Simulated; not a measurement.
Input file of a DFT run on PaOs2 with the program:

```yaml
crystal:
  lattice:
    - [-1.4807956194, 2.0377332192, 4.466265727]
    - [1.4807956194, -2.0377332192, 4.466265727]
    - [1.4807956194, 2.0377332192, -4.466265727]
  atoms:
    - { symbol: Pa, position: [0.0, 0.0, 0.0], spin: 0.05 }
    - { symbol: Os, position: [0.7012024949, 0.7012024949, 0.0] }
    - { symbol: Os, position: [0.2987975051, 0.2987975051, 0.0] }
basis:
  ecutwfc: 420
  ecutrho_ratio: 4
kpoints:
  mp_grid: { grid: [12, 12, 12] }
  band_path:
    path:
      - [[0.0, 0.0, 0.0], [0.5, 0.5, -0.5], [0.27748154, 0.72251846, -0.27748154]]
      - [[-0.27748154, 0.27748154, 0.27748154], [0.0, 0.0, 0.0], [0.30204099, -0.30204099, 0.30204099]]
      - [[0.69795901, 0.30204099, -0.30204099], [0.5, 0.5, -0.5]]
      - [[0.0, 0.0, 0.0], [0.0, 0.5, 0.0], [0.25, 0.25, 0.25], [0.5, 0.0, 0.0], [0.0, 0.0, 0.0], [0.0, 0.0, 0.5], [0.25, 0.25, 0.25]]
    npoints: 14
hamiltonian:
  xc: pbesol
scf:
  occupations: { method: gaussian, width: 0.05 }
  lower_state_search: "off"
output:
  forces: true
  stress: true
  eigenvalues: true
  populations: true
  hubbard: { sites: [{ species: Pa, l: f }] }
  dos: { projected: true, de: 0.02, nscf_kmesh: { grid: [18, 18, 18] } }
  bader: false
magnetization:
  spin_polarized: true
checkpoint:
  read: start.run
```

The folder start.run holds the converged state of an earlier run on the same cell; the run starts from that state's density and uses only the symmetry operations that the state has.

The cell came from substitution into a structure type; no database entry of this phase was matched, which doesn't show that none exists.

Q: What will the run give?

A: Pressure 0.0 GPa, gap on the mesh zero (metallic), no spin moment left (PBEsol, scalar-relativistic).

The output:

```
band count auto-derived: 32 (N_el = 45.0; filled up to band 23; 28 by the electrons, moments and atoms)
Pseudopotentials: kind: paw
Pseudopotential: Pa, paw, valence charge 13, recommended cutoff 420 eV (normal), Pa.paw
Pseudopotential: Os, paw, valence charge 16, recommended cutoff 420 eV (normal), Os.paw
Crystal: 3 atoms, lattice volume = 53.907 Å³
Basis set: ecut = 420 eV, 1045 PW (Γ), FFT grids on a1+a3, a2+a3, a3, exchange–correlation on 60×40×72 points (8 copies of the dense FFT grid, shifted against one another)
Bands: 32, of which v1, the nominal top of the filled ones, is band 23 counted from 1 (22 counted from 0)
Symmetry: 8 space group operations
Space group: Immm (ITA 71), of the structure as read, at distance tolerance 3.8e-5 Å
Magnetic group: BNS 71.533 (UNI 631), of the structure as read, at distance tolerance 3.8e-5 Å
k-points: 280 of 1728
Initial density: read from a saved state, or passed on in memory by an earlier SCF of this step, an earlier step, the calling program or the single point that the run made first
Starting moments: Σ|m| = 0.05 μB on 1 of 3 sites; this step starts from the density that it was given
Initial wavefunctions: pseudopotential atomic-orbital guess
Functional: x = pbesol(κ = 0.804, μ = 0.12346), c = pbesol(β = 0.046)
iter 1 solved again at ethr=1.04e-7 eV; its pass at ethr=3.10e-3 eV (dr2=4.70e-5 eV) is discarded
```

SCF trace (energy estimate counted from the last row):
```tsv
iteration	ΔE (eV)	density residual (eV)	M (μB)
1	0.000	1.24e-9	0.000
2	0.000	4.92e-10	0.000
```

```
SCF 1 converged in 2 iterations: F = -35968.520221 eV  dr2 = 4.92e-10
NSCF: frozen V_eff on 158 k-points
NSCF: frozen V_eff on 865 k-points
SCF converged after 2 iterations
Magnetization: 0.0000 μB (22.5000 up, 22.5000 down)
Absolute magnetization: 0.0000 μB (∫|ρ↑−ρ↓|, with the PAW one-centre terms)
Per-site moments (μB) at R_I (Å): [(0.00000, 1.10097), (0.00000, 1.09953), (0.00000, 1.09953)]
Free energy (F): -35968.520221 eV
E sigma→0 (E₀):  -35968.518083 eV
Entropy (-TS):   -0.004275 eV (-1.425 meV/atom)
Fermi energy:    22.471240 eV
--- Forces (eV/Å), atoms counted from 1 ---
  atom   1  Pa     0.00000000     0.00000000     0.00000000
  atom   2  Os     0.00000000     0.00000000     0.00120582
  atom   3  Os     0.00000000     0.00000000    -0.00120582
--- Stress (GPa, compression-positive) ---
        0.017863       0.000000       0.000000
        0.000000       0.108198       0.000000
        0.000000       0.000000      -0.085414
  P = ⅓ Tr σ = 0.0135 GPa (0.135 kbar)
--- Löwdin populations: 3 sites ---
  site symbol       q [e]    m [muB]
     0     Pa     13.8393     0.0000
     1     Os     15.4807     0.0000
     2     Os     15.4807     0.0000
--- Occupation matrices: 1 shell (Löwdin-built; ε = 2.00e-2, provisional) ---
  Pa0 f_5F up     Tr n = 0.9034  λ = 0.080 0.085 0.100 0.123 0.146 0.151 0.218
  Pa0 f_5F dn     Tr n = 0.9034  λ = 0.080 0.085 0.100 0.123 0.146 0.151 0.218
```

For elements this heavy, spin–orbit coupling would shift levels and gaps; it isn't included here. The run wasn't fully tested for a lower electronic state. The starting moments died out; a magnetic state reached from other starts isn't excluded.

Timing: the run behind this (3 atoms in its input, 2 SCF iterations) took 61 s of wall time on 4 threads (processor not recorded). The program was a development build.
